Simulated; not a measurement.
Cr:
```yaml
crystal:
  lattice:
    - [2.93212, 0.00000, 0.00000]
    - [0.00000, 4.25870, 0.00000]
    - [0.00000, 0.00000, 26.00000]
  atoms:
    - { symbol: Cr, position: [0.00000, 0.00000, 0.50000] }
    - { symbol: Cr, position: [0.50000, 0.50000, 0.50000] }
```
The run is spin-polarised; directions of the spins, atom by atom: ↑ ↓.
The layer is periodic in x and y and isolated along z.

Relaxed with r²SCAN+D4. Special points in fractions of this cell's reciprocal vectors: Γ (0.000, 0.000, 0.000); X (0.500, 0.000, 0.000); S (0.500, 0.500, 0.000); Y (0.000, 0.500, 0.000).

Problem. List the band energies nearest the Fermi level at these points for the unnamed program at the r²SCAN+D4 level (PAW).

Solution. In eV from the Fermi level; about four levels below and three above (degenerate sets whole), none deeper than 8.9 eV; points with the same levels are listed once.

```
k                      below           above
---  -----------------------  --------------
Γ ↑  -1.34 -1.24 -1.11 -0.24  0.38 2.78 3.18
X ↑  -1.63 -0.77 -0.69 -0.61  1.54 1.94 2.50
S ↑  -1.84 -1.76 -1.22 -0.51  1.13 2.09 2.40
Y ↑  -1.05 -0.95 -0.64 -0.21  0.81 2.47 3.21
```

Space group Cmmm (flat triangular-type). The layer was typed in or built on a layer type; whether it exists free-standing was not checked. It is flat by the symmetry kept. Symmetry was held in the r²SCAN+D4 relaxation, as lowered by the spin order; its stability against distortions is not shown here. Spin order of the final state: antiferromagnetic, chosen from 2 collinear starts compared on coarse meshes (ties went to the first, and starts can fall back to one state), not a proven ground state. Other orbital occupations within this spin state were not tried. The pairwise dispersion correction was not fitted to metals. Point labels and valley counts follow the cell and symmetry of the run, lower than the named group.

Potentials: the later of the program's two PAW sets.
